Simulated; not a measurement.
PaH in the rocksalt structure

Method: r²SCAN, scalar-relativistic; collinear spin; PAW, 500 eV, 12×12×12 k-mesh, Gaussian smearing of 0.05 eV; PAW files: the program's generated set soft_2.

```
Pa H
1.0
     0.00000    2.46575    2.46575
     2.46575    0.00000    2.46575
     2.46575    2.46575    0.00000
Pa H
1 1
Direct
  0.50000 0.50000 0.50000
  0.00000 0.00000 0.00000
```

This is a trial structure made by placing the elements on a prototype's sites, so it needn't be the stable form.

Magnetic state: non-magnetic, site spin moments none.

Cell and atoms are those of this level's equilibrium.

The cell has space group Fm-3m (read at 0.01 Å). In it the stress is 0.00, 0.00, 0.00, 0.00, 0.00, 0.00 GPa and the largest force component 0.000 eV/Å. Each change below starts from this cell, without further relaxation. Stress is in GPa, positive in compression, in the order xx, yy, zz, yz, xz, xy; energies are counted from the cell above and are free energies with the smearing's entropy, which match forces and stress in a metal.

Question: What happens when atom 2 (H) is moved by 0.08 Å along x?

Answer: The energy changes by 4.5 meV per cell, and the force on it along the shift is -0.115 eV/Å (−F/u = 1.44 eV/Å²). Stress: 0.64, -0.29, -0.29, 0.00, 0.00, 0.00.
```
atom  Fx (eV/Å)     Fy     Fz
 Pa1      0.115  0.000  0.000
  H2     -0.115  0.000  0.000
```
In a harmonic crystal the energy would rise by −½F·u = ½ × 1.44 × 0.08² eV = 4.6 meV, which matches.

Question: What stress follows from an engineering strain of -2 % in zz, atoms carried along?

Answer: 2.04, 2.04, 0.64, 0.00, 0.00, 0.00 GPa; the energy changes by 1.5 meV per cell.
The stress across the strain changes more than along it (C12 over C11 with clamped atoms), which a stable cubic crystal can't show: the cell is unstable or the mesh too coarse.
The change of the stress over the strain gives a clamped-atom stiffness of about 32 GPa for this component, a secant value that lies under the elastic constant in tension and over it in compression, by several per cent for each per cent of strain.
In a harmonic crystal the energy would rise by V(½Cε² − σ₀ε), with σ₀ the stress of the unstrained cell, = 1.2 meV, close to the run's value; the rest is anharmonic or numerical.

Question: All atoms and the cell are disturbed at random:
```xyz
2
Lattice="-0.0980 2.4874 2.4503 2.4164 -0.0340 2.3864 2.4087 2.4157 -0.0264" Properties=species:S:1:pos:R:3 pbc="T T T"
Pa    2.3836    2.4207    2.4259
H    -0.0201    0.0139   -0.0207
```
Give the energy change, the stress and the forces.

Answer: -15.0 meV per cell; stress 1.34, 0.12, -1.05, 1.64, -0.90, -2.56 GPa.
```tsv
atom	Fx (eV/Å)	Fy	Fz
Pa1	-0.061	0.034	-0.100
H2	0.061	-0.034	0.100
```

For elements this heavy, spin–orbit coupling would shift levels and gaps; it isn't included here. The run wasn't fully tested for a lower electronic state. A displaced or strained copy of the relaxed cell lay 7.6 meV/atom lower, so the structure isn't a true minimum at this level.

Cost: 4 timed runs behind this (r2SCAN single point; inputs of 2 atoms) took 28 s to 4.2 min of wall time each, on 2 threads of Arm Neoverse V1. Launch command: `dft run input.yaml --threads 2 --pin off --max-ram 3072MiB --backend cpu --events-out ev --progress --plain --runs-dir out`. The hosts were shared, and the program was a development build.
